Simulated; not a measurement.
Task: Each is relaxed and computed with an electronic-structure code at the r²SCAN level (PAW). Which is the only one with a gap?
A. NbP, P-6m2 (Nb on 1a, P on 1f)
B. Nb5Si3, I4/mcm (Nb on 16l, Nb on 4c, Si on 8h, Si on 4a)
C. LiNbO3, R3c (Li on 6a, Nb on 6a, O on 18b)
D. NbSi, CsCl type

Result: C, LiNbO3, R3c (Li on 6a, Nb on 6a, O on 18b). LiNbO3: gap 4.00 eV (indirect); NbSi: metal; Nb5Si3: metal; NbP: metal. Constructed cells (a structure type filled with these elements, in neither database checked): NbSi, CsCl type; NbP, P-6m2 (Nb on 1a, P on 1f). Standing as an ambient phase not checked: Nb5Si3, I4/mcm (Nb on 16l, Nb on 4c, Si on 8h, Si on 4a). Unstable at this level: NbSi, CsCl type. All cells were relaxed under the symmetry of their starts (and spin orders); stability against distortions was not tested throughout. Rows with no word on spin ran without spin polarisation. Scalar-relativistic: spin–orbit coupling is off unless named, which matters more the heavier the elements.

Potentials: the later of the program's two PAW sets.
